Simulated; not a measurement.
**Question.** TiO (rock salt, Fm-3m) is relaxed with r²SCAN (plane waves, PAW). What lattice parameters of the conventional cell result?

**Answer.** a = 4.257 Å.

**Question.** Is it a metal or does it have a gap at this level?

**Answer.** No gap at this level.

The workflow started from an entry of the Crystallography Open Database (COD), which files this formula under 2 space groups. Whether it is the stable phase at ambient conditions was not checked. The cell was relaxed with r²SCAN under the symmetry of its start; of distortions, only those at the zone centre were tested. The run is not spin-polarised. Without spin polarisation and U, an open-shell compound can come out a false metal.

Potentials: the later of the program's two PAW sets.
